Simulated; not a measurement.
Input:

ZrB2:
Space group P6/mmm (No. 191); a = 3.1549 Å, b = 3.1549 Å, c = 3.5070 Å, α = 90.00°, β = 90.00°, γ = 120.00°

```tsv
atom	site	symmetry	x	y	z
Zr	1a	6/mmm	0.0000	0.0000	0.0000
B	2d	-6m2	0.3333	0.6667	0.5000
```

This is the PBEsol-relaxed structure.

Task: All from plane-wave PAW PBEsol, unless another level is named. Estimate the highest zone-centre frequency.

Result: 786 cm⁻¹.

Task: Give the Young's modulus.

Result: 552 GPa.

The cell was relaxed with PBEsol under the symmetry of its start. No spin polarisation was allowed. As this level gives no gap, phonon frequencies hold no LO–TO term and depend on the k-mesh and smearing (Fermi–Dirac, 0.1 eV here).

Potentials: the earlier of the program's two PAW sets. The files were generated under PBE; for other functionals the program regenerates the frozen cores, and for LDA and PBEsol the local potential too.
